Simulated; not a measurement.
## A decomposition energy, worked out: Cd3Se

All numbers below come from DFT PBE, scalar-relativistic, plane waves, PAW. All cells share a 420 eV cutoff and Γ-centred k meshes spaced at most about 0.3 Å⁻¹ (about 0.25 or finer for metals, 2π included). No spin polarisation.

The zero of energy is the elements' standard structures at the same level; no fitted shifts are applied.

Temperature and zero-point effects are left out. The reference form of Se is held partly by dispersion forces, which this level lacks.

A trial structure of Cd3Se (reached from: Fe3Pt type (P4/mmm); relaxed: space group P4/mmm (No. 123), a = 4.730 Å, c = 4.183 Å) has a formation energy of 0.016 eV/atom. At its composition the lowest mixture among the elements and 2 reference phases computed alike (others may be missing) consists of these:

```csv
phase,source,ΔE_f (eV/atom)
Cd (solid),element,-0.006
CdSe (F-43m),Materials Project,-0.633
```

The lowest database cell of Cd (-0.006) lies slightly below the reference, hence the non-zero entry.

Task: Write the balanced decomposition and find its energy per atom, per formula unit and per mole of formula units.

Result: Balancing Cd and Se gives Cd3Se → 2 Cd + CdSe. The left side holds 4 atoms, and the products take 2/4 (Cd) and 2/4 (CdSe) of them. The mixture therefore lies at 2/4 × (-0.006) + 2/4 × (-0.633) = -0.320 eV/atom. The reaction energy is -0.320 − (0.016) = -0.336 eV/atom. Times 4 atoms that is -1.344 eV per Cd3Se, and times 96.485 it is -130 kJ per mole of Cd3Se. Decomposition is downhill, so the trial structure is unstable against this mixture.
